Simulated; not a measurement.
The cell whose phonons are given is a generated cell of Al: the first start was made by placing the elements on the sites of a structure type, and the end was not matched to a known phase here, so it may be hypothetical. Known forms of Al include space group No. 225.

Phonons of a relaxed structure of Al by density-functional perturbation theory (low response-accuracy setting, no LO–TO term) at Γ and zone-boundary points with q components 0 or ½ of the primitive reciprocal vectors. Computed with PBEsol (plane waves to 420 eV, PAW, scalar-relativistic). Γ-centred k-mesh 14×14×18, Fermi–Dirac smearing 0.05 eV. The values are rounded to 5 cm⁻¹; in metals and narrow-gap cells they move by 10 % and more with mesh and smearing.

```
CELL_PARAMETERS angstrom
      4.13318     0.00000     0.00000
     -2.06659     3.57944     0.00000
      0.00000     0.00000     2.72335
ATOMIC_POSITIONS crystal
  Al 0.33333 0.66667 0.75000
  Al 0.66667 0.33333 0.25000
```

Space group P6₃/mmc (No. 194).

**Question.** Are there soft modes? Where, and how strong?

**Answer.** Weak imaginary modes at M (½, 0, 0) (35i cm⁻¹); so soft a mode may come from the coarse k-mesh, and no lower structure confirms it here.

**Question.** Give the phonon wavenumbers.

**Answer.** 
```csv
q,wavenumbers (cm⁻¹; i marks imaginary)
Γ,"0 (×3), 235, 315 (×2)"
"M (½, 0, 0)","35i, 120, 180, 190, 265, 315"
"A (0, 0, ½)","210 (×4), 325 (×2)"
"L (½, 0, ½)","185 (×2), 225 (×2), 345 (×2)"
```

No spin polarisation in the result.
